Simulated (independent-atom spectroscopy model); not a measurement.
# Electron backscattering and penetration of YCuPbS₃

Material: YCuPbS₃, density 5.756 g/cm³ (from a DFT-relaxed cell). Monte Carlo simulation with 6000 electron tracks, free-atom Dirac elastic cross sections and the Joy-Luo stopping power; no straggling, secondaries or channelling.

Beam tilt 60° from the normal.

```tsv
beam (keV)	backscatter coefficient	mean exit energy / beam energy	depth holding 99 % of tracks (nm)	median deposition depth (nm)	radius holding 90 % of exits (nm)
7	0.54	0.78	280	70	160
15	0.56	0.80	920	240	540
25	0.55	0.81	2100	560	1200
```

Run: 1.0 s of CPU time on 1 thread of Intel(R) Xeon(R) Processor @ 2.60GHz (shared host), peak memory 0.87 GiB.
